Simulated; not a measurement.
# Is this ZnS2 stable against decomposition?

Theory: DFT PBE, scalar-relativistic, plane waves, PAW. Settings: cutoff 420 eV, Γ-centred meshes spaced at most about 0.3 Å⁻¹, and about 0.25 Å⁻¹ or finer for metals (2π included), Gaussian smearing. No spin polarisation.

Energies over the elements count from the elements' standard structures at the same level, with no fitted energy shifts.

Temperature and zero-point effects are left out. The reference form of S is held partly by dispersion forces, which this level lacks.

The competitors are the elements and 1 reference phase of this chemical system (from databases or known types: ZnS), relaxed at the same level; other known phases may be missing.

The candidate was reached from: CaBr2 type (P4_2/mnm).

Space group P4_2/mnm (No. 136). a = 5.742 Å, b = 5.742 Å, c = 3.687 Å, α = 90.00°, β = 90.00°, γ = 90.00°
```csv
atom,site,symmetry,x,y,z
Zn,2a,m.mm,0.0000,0.0000,0.0000
S,4f,m.2m,0.8222,0.1778,0.5000
```

Problem. Where does it stand against these competitors?

Solution. Not stable. Its formation energy is 0.211 eV/atom. The lowest competing mixture at this composition is this:

| phase | space group | source | share of atoms | ΔE_f (eV/atom) |
| --- | --- | --- | --- | --- |
| S | - | element | 0.3333 | -0.0011 |
| ZnS | F-43m (No. 216) | COD | 0.6667 | -0.822 |

The lowest database cell of S (-0.0011) lies slightly below the reference, hence the non-zero entry.

The mixture lies at -0.548 eV/atom, and the candidate lies 0.76 eV/atom above it. The candidate matches no cell in the subsets of the Crystallography Open Database and the Materials Project at hand. A phase this far over the hull is unlikely to be made. It has the rutile type.
